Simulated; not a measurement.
## TiRe: strain energy, fitted

TiRe, Pm-3m, a = 3.083 Å. The structure is a COD entry; whether it is the stable form wasn't checked. The program: PBEsol, PAW, 420 eV, Γ-centred 16×16×16 mesh on 2 atoms, Gaussian smearing 0.10 eV; no spin polarisation. Series: shear of c along a, cell held, atoms fixed by symmetry; x is the strain in per cent (engineering shear). y is the free energy over the unstrained cell, V0 = 14.658 Å³/atom. Symmetry makes y even in x.

| x (%) | y (meV/atom) |
| --- | --- |
| 0.0 | 0.00 |
| 2.0 | 1.33 |
| 4.0 | 5.60 |
| 6.0 | 13.06 |
| 8.0 | 23.90 |
| 12.0 | ? |

Fit y = c2 x² + c4 x⁴ to the other rows, turn c2 into a modulus, and predict the missing energy.

Least squares on the rows shown. y = 0.34579 x² + 0.00043494 x⁴. In eV per unit strain² c2 is 3.458; this is the shear stiffness (E = ½ C V0 γ²): 2 × 3.458 × 160.2 / (14.658) = 76 GPa. At x = 12.0 the fit asked for gives 58.81 meV/atom. The run gave 56.77 meV/atom, so the fit is 2.04 meV/atom too high, 3.6 % of the span of the series, against an rms of 0.04 meV/atom on the fitted rows. The row lies outside the fitted range. With a term in x⁶ added, a fit to the same known rows predicts 50.21 meV/atom, which misses by about as much or more on the other side: the known rows don't fix the higher terms.

Spin–orbit coupling is left out, which can shift energies with elements as heavy as these.

Run times: 6 of the runs behind this (PBEsol single point; inputs of 2 atoms) took 3.8 to 53 s of wall time each (median 39 s), on one thread of Arm Neoverse V2 or Intel Xeon Platinum 8488C (Sapphire Rapids). Launch command: `dft run input.yaml --threads 1 --pin off --max-ram 2560MiB --backend cpu --events-out ev --progress --plain --runs-dir out`. The hosts were shared, so the times are rough. The program was a development build.
